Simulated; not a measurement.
C:
```xyz
2
Lattice="0.0000 1.7768 1.7768 1.7768 0.0000 1.7768 1.7768 1.7768 0.0000" Properties=species:S:1:pos:R:3 pbc="T T T"
C      1.7768     1.7768     1.7768
C      2.6652     2.6652     2.6652
```

Relaxed with PBEsol. Special points in fractions of this cell's reciprocal vectors: Γ (0.000, 0.000, 0.000); X (0.500, 0.000, 0.500); U (0.625, 0.250, 0.625); K (0.375, 0.375, 0.750); L (0.500, 0.500, 0.500); W (0.500, 0.250, 0.750).

Question: List the band energies nearest the valence-band maximum at these points for plane-wave PAW PBEsol.

Answer: In eV from the valence-band maximum; about four levels below and three above (degenerate sets whole), none deeper than 8.9 eV; … stands for higher levels left out; points with the same levels are listed once.

```json
[
 {"k": "Γ", "below": "0.00 0.00 0.00", "above": "…"},
 {"k": "X", "below": "-6.41 -6.41", "above": "4.63 4.63 …"},
 {"k": "U", "below": "-5.46", "above": "5.56 10.70 …"},
 {"k": "L", "below": "-2.85 -2.85", "above": "8.43 8.43 …"},
 {"k": "W", "below": "-8.51 -8.51", "above": "10.51 10.51 …"}
]
```

Space group Fd-3m (diamond). The cell was relaxed with PBEsol under the symmetry of its start.

Potentials: the earlier of the program's two PAW sets. The files were generated under PBE; for other functionals the program regenerates the frozen cores, and for LDA and PBEsol the local potential too.
